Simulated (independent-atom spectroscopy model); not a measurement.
Calculated by the mixture rule from the Elam, Ravel and Sieber tables (narrow beam). Densities come from database cells, mostly DFT-relaxed, and some compounds are hypothetical. Photon energy 10 keV.

Q: Which material comes closest to a target of 83 for μ/ρ (cm²/g)?
A. HoInRh (10.221 g/cm³)
B. ReCl₃ (4.409 g/cm³)
C. SmMg₂Bi₂ (6.736 g/cm³)
D. Sr₂FeRuO₆ (5.676 g/cm³)
E. YSb (5.9 g/cm³)

A: B. The values are Sr₂FeRuO₆ 72.41; ReCl₃ 85.17; YSb 113.3; SmMg₂Bi₂ 154.7; HoInRh 197.8.
